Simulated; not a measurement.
NbAl₃:
```cif
data_Al3Nb
_chemical_formula_sum 'Al3 Nb1'
_space_group_name_H-M_alt 'P 1'
_space_group_IT_number 1
_cell_length_a 5.07369
_cell_length_b 5.07369
_cell_length_c 5.07369
_cell_angle_alpha 135.599
_cell_angle_beta 135.599
_cell_angle_gamma 64.601
loop_
_space_group_symop_operation_xyz
  'x, y, z'
loop_
_atom_site_label
_atom_site_type_symbol
_atom_site_fract_x
_atom_site_fract_y
_atom_site_fract_z
_atom_site_occupancy
Al1 Al 0.50000 0.50000 0.00000 1
Al2 Al 0.75000 0.25000 0.50000 1
Al3 Al 0.25000 0.75000 0.50000 1
Nb1 Nb 0.00000 0.00000 0.00000 1
```

Relaxed with r²SCAN.

Task: Decompose the optical modes at the zone centre into irreducible representations, and say which are infrared and Raman allowed.

Result: Point group 4/mmm: Γ_opt = 2A2u + B1g + Eg + 2Eu. Infrared: A2u, Eu. Raman: B1g, Eg.

Task: Assign frequencies (DFPT, r²SCAN (plane waves, PAW)).

Result: A2u 175, Eu 229, B1g 287, A2u 323, Eu 347, Eg 366 cm⁻¹.

Subscripts of B labels follow the axes of the standard setting.

Space group I4/mmm. The first step of the workflow began from a Materials Project structure, measured or hypothetical; the Crystallography Open Database copy checked does not list it. With Al and Nb taken as one species the cell has the higher symmetry I4/mmm, so it may be an ordered model of a mixed-site phase. Its standing as an ambient phase is unchecked. Symmetry was held in the r²SCAN relaxation; of distortions, only those at the zone centre were tested. No spin polarisation was allowed. As this level gives no gap, phonon frequencies hold no LO–TO term and depend on the k-mesh and smearing (Fermi–Dirac, 0.1 eV here).

Potentials: the later of the program's two PAW sets.
